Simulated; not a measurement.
## What DFT gives for CdCSN

```
Cd S C N
1.0
     4.46692    4.06352    0.00000
     4.46692   -4.06352    0.00000
     0.54542    0.00000   -8.32156
Cd S C N
4 4 4 4
Direct
  0.45804 0.75408 0.90484
  0.24592 0.54196 0.59516
  0.54196 0.24592 0.09516
  0.75408 0.45804 0.40484
  0.70259 0.76679 0.19300
  0.23321 0.29741 0.30700
  0.29741 0.23321 0.80700
  0.76679 0.70259 0.69300
  0.95770 0.75170 0.10640
  0.24830 0.04230 0.39360
  0.04230 0.24830 0.89360
  0.75170 0.95770 0.60640
  0.14110 0.73970 0.04390
  0.26030 0.85890 0.45610
  0.85890 0.26030 0.95610
  0.73970 0.14110 0.54390
```

Single point with r2SCAN, no spin polarisation. Cutoff 500 eV, PAW datasets, 4×4×3 Γ-centred k mesh, cold filling (width 0.0204 eV).

Task: Is it stable against the elements?

Result: 0.40 eV an atom against the elements' usual phases (free molecules for gases, crystals otherwise, with no correction for O₂ or N₂), so at this geometry it isn't bound against them. Relaxing would lower it.

Task: Which atom feels the largest force, and which way?

Result: The largest is on N14 (and as large on other atoms): 3.41 eV/Å, components (2.12, -1.99, 1.78). It makes 7° with the line to a nearest neighbour, C10 at 1.20 Å, pointing towards it.

Task: Is the cell too large or too small?

Result: The pressure is 1.3 GPa (compression positive), so with the atoms held at these fractions the cell would first expand; the forces are large, so a full relaxation may end otherwise. The principal stresses -0.3, -0.3, 4.6 GPa differ, so its shape would change too.

Task: Metal or insulator?

Result: It is a metal, with about 5.6 states/eV a cell as the mean within 0.25 eV of the Fermi level.

Origin: a known structure type with other elements, at an estimated volume, so it need not be a known compound. Caveats: many states at the Fermi level without spin polarisation, so a magnetic state may lie lower; atoms or cell far from equilibrium.

The run behind this (16 atoms in its input) needed 9.3 min on one thread (processor not recorded). The program was a development build.
